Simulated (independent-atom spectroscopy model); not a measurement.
## EuFe₄Cu₃O₁₂: electron backscattering and penetration

Material: EuFe₄Cu₃O₁₂, density 5.98 g/cm³ (from a DFT-relaxed cell). Monte Carlo simulation with 6000 electron tracks, free-atom Dirac elastic cross sections and the Joy-Luo stopping power; no straggling, secondaries or channelling.

Input settings:

```yaml
task: "sem"
elements: ["Eu", "Fe", "Cu", "O"]
counts: [1, 4, 3, 12]
density: 5.98   # g/cm^3
beam_energy: [2, 5, 25]   # keV
tilt: 0   # deg
```

Beam tilt 0° from the normal.

```
beam (keV)  backscatter coefficient  mean exit energy / beam energy  depth holding 99 % of tracks (nm)  median deposition depth (nm)  radius holding 90 % of exits (nm)
         2                     0.26                            0.67                                 40                            12                                 20
         5                     0.26                            0.67                                160                            51                                 86
        25                     0.27                            0.67                               2100                           700                               1300
```

Run: 1.0 s of CPU time on 1 thread of Intel(R) Xeon(R) Processor @ 2.60GHz (shared host), peak memory 0.87 GiB.
